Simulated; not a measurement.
MgGeN2:
```cif
data_Ge4Mg4N8
_chemical_formula_sum 'Mg4 Ge4 N8'
_space_group_name_H-M_alt 'Pna21'
_space_group_IT_number 33
_space_group_name_Hall 'P 2c -2n'
_cell_length_a 5.50159
_cell_length_b 6.62456
_cell_length_c 5.17693
_cell_angle_alpha 90.000
_cell_angle_beta 90.000
_cell_angle_gamma 90.000
loop_
_atom_site_label
_atom_site_type_symbol
_atom_site_symmetry_multiplicity
_atom_site_Wyckoff_symbol
_atom_site_fract_x
_atom_site_fract_y
_atom_site_fract_z
_atom_site_occupancy
Mg1 Mg 4 a 0.41545 0.12328 0.49981 1
Ge1 Ge 4 a 0.07356 0.12587 0.00733 1
N1 N 4 a 0.10017 0.64373 0.40552 1
N2 N 4 a 0.05969 0.10683 0.36734 1
```

Relaxed with PBEsol. 

Task: HSE06 on this cell (PAW) gives a gap of 4.09 eV. What does PBEsol give?

Result: 2.74 eV.

Cost on shared cores: the PBEsol run (SCF on a 5×4×6 mesh, then bands and DOS) around 8 core-minutes (rough), the HSE06 run (SCF on 3×3×3, then a few points) around 9 core-minutes (rough); the tasks are unlike.

Space group Pna2_1. Symmetry was held in the PBEsol relaxation. Spin–orbit coupling is left out wherever it is not named.

Potentials: the later of the program's two PAW sets.

The program is a plane-wave DFT code.
